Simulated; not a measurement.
A starting guess for ScPtN2:

```xyz
4
Lattice="1.5874 0.9165 6.6759 -1.5874 0.9165 6.6759 0.0000 -1.8330 6.6759" Properties=species:S:1:pos:R:3 pbc="T T T"
Sc     0.0000     0.0000    10.0139
Pt     0.0000     0.0000     0.0000
N      0.0000     0.0000    17.7798
N      0.0000     0.0000     2.2479
```

Question: What pressure and largest force component does PBE (plane waves, PAW) find here?

Answer: -11.1 GPa and 3.36 eV/Å.

Question: Cell and atoms are relaxed under the start's symmetry. What changes?

Answer: The volume shrinks by 5.3 % and the energy changes by -411 meV/atom; space group R-3m. Structure at the end of this first relaxation, on a coarse k-mesh:
```xyz
4
Lattice="1.6309 0.9416 5.9918 -1.6309 0.9416 5.9918 0.0000 -1.8832 5.9918" Properties=species:S:1:pos:R:3 pbc="T T T"
Sc     0.0000     0.0000     8.9876
Pt     0.0000     0.0000     0.0000
N      0.0000     0.0000    16.0905
N      0.0000     0.0000     1.8848
```

The start of the workflow was typed in or built on a structure type; neither database checked (COD, Materials Project) lists it. Its standing as an ambient phase is unchecked. Symmetry was held in the PBE relaxation; its stability against distortions is not shown here. No spin polarisation was allowed. Scalar-relativistic: spin–orbit coupling is off unless named, which matters more the heavier the elements.

Potentials: the earlier of the program's two PAW sets.
